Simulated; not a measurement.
According to plane-wave PAW LDA, Ti$_{3}$AlC in the anti-perovskite structure (Pm-3m) relaxes to a = 4.105 Å. Al has 12 nearest neighbours from 2.90 Å (cuboctahedral); C has 6 nearest neighbours from 2.05 Å (octahedral). Its formation energy from the elements is -0.64 eV/atom, with no fitted shifts.

Electronic character: metallic (no gap).

An equation-of-state fit gives a bulk modulus of 172 GPa. The relaxed-ion elastic constants in GPa are C11 = 355, C12 = 80.9, C44 = 89.7. The elastic constants imply a Debye temperature near 678 K. The highest mode at Γ lies at 724 cm⁻¹.

The first step of the workflow began from a Materials Project structure, measured or hypothetical; the Crystallography Open Database copy checked does not list it. Whether it is the stable phase at ambient conditions was not checked. The LDA relaxation kept the symmetry of its start; of distortions, only those at the zone centre were tested. The run is not spin-polarised. As this level gives no gap, shear constants depend on the k-mesh and smearing (Fermi–Dirac, 0.1 eV here). As this level gives no gap, phonon frequencies hold no LO–TO term and depend on the k-mesh and smearing (Fermi–Dirac, 0.1 eV here). The references are the lowest solids computed at this level, not always the standard phases.

Potentials: the earlier of the program's two PAW sets. The files were generated under PBE; for other functionals the program regenerates the frozen cores, and for LDA and PBEsol the local potential too.
